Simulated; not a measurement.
CaCd₂As₂:
```cif
data_As2CaCd2
_chemical_formula_sum 'As2 Cd2 Ca1'
_space_group_name_H-M_alt 'P-3m1'
_space_group_IT_number 164
_space_group_name_Hall '-P 3 2"'
_cell_length_a 4.44761
_cell_length_b 4.44761
_cell_length_c 7.22387
_cell_angle_alpha 90.000
_cell_angle_beta 90.000
_cell_angle_gamma 120.000
loop_
_atom_site_label
_atom_site_type_symbol
_atom_site_symmetry_multiplicity
_atom_site_Wyckoff_symbol
_atom_site_fract_x
_atom_site_fract_y
_atom_site_fract_z
_atom_site_occupancy
As1 As 2 d 0.33333 0.66667 0.23545 1
Cd1 Cd 2 d 0.66667 0.33333 0.36587 1
Ca1 Ca 1 a 0.00000 0.00000 0.00000 1
```

Relaxed at zero pressure with DFT-PBE with PAW potentials.

Problem. The volume is lowered by 3 % and shape and atoms relax at that volume. What pressure results, and how do the axes share the change?

Solution. 1.6 GPa; a -0.9 %, b -0.9 %, c -1.3 %; the energy rises by 4 meV/atom.

Problem. The gap sampled on the k-mesh is 0.21 eV before. And after?

Solution. 0.30 eV.

Problem. Give the new structure.

Solution. 
Space group P-3m1 (No. 164); a = b = 4.4082 Å, c = 7.1331 Å, α = β = 90.00°, γ = 120.00°

```tsv
atom	site	symmetry	x	y	z
As	2d	3m.	0.3333	0.6667	0.2332
Cd	2d	3m.	0.6667	0.3333	0.3656
Ca	1a	-3m.	0.0000	0.0000	0.0000
```

The phase is kept; no other phase was compared at this pressure.

The workflow started from an entry of the Crystallography Open Database (COD). Whether it is the stable phase at ambient conditions was not checked. The PBE relaxation kept the symmetry of its start; whether a distortion lowers the energy is not shown. Spin–orbit coupling is left out wherever it is not named.

Potentials: the later of the program's two PAW sets.
